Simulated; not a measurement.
Two states of TiCl$_{2}$

```yaml
crystal:
  lattice:
    - [5.95195, 0.00000, 0.00000]
    - [0.00000, 5.95195, 0.00000]
    - [0.00000, 0.00000, 3.91253]
  atoms:
    - { symbol: Ti, position: [0.00000, 0.00000, 0.00000] }
    - { symbol: Ti, position: [0.50000, 0.50000, 0.50000] }
    - { symbol: Cl, position: [0.30400, 0.30400, 0.00000] }
    - { symbol: Cl, position: [0.69600, 0.69600, 0.00000] }
    - { symbol: Cl, position: [0.80400, 0.19600, 0.50000] }
    - { symbol: Cl, position: [0.19600, 0.80400, 0.50000] }
```

Level: r2SCAN, with U_eff = 3.95 eV on Ti d (all-electron-ortho-atomic projectors); 500 eV; 4×4×6 Γ-centred mesh; fermi-dirac occupations (width 0.0503 eV); the program, fixed geometry.

State A: Ti1 up, Ti2 up (collinear spin). State B: Ti1 up, Ti2 down (collinear spin).

Problem. Which state is lower, and how do they differ?

Solution. State A is lower by 4.4 meV an atom at zero smearing.

| state | free energy (meV/atom) | largest moment in a small sphere (μB) | net moment (μB/cell) | gap on mesh (eV) | pressure (GPa) | largest force (eV/Å) |
| --- | --- | --- | --- | --- | --- | --- |
| A | 0.0 | 1.61 | 4.00 | 4.00 | 2.9 | 0.12 |
| B | 4.4 | 1.60 | 0.00 | 3.98 | 3.1 | 0.12 |

Origin: a known structure type with other elements, at an estimated volume, so it need not be a known compound.

Timing: of two timed runs behind this (inputs of 6 atoms), the shorter took 58 s of wall time and the longer 62 s, on one thread (processor not recorded). The program was a development build.
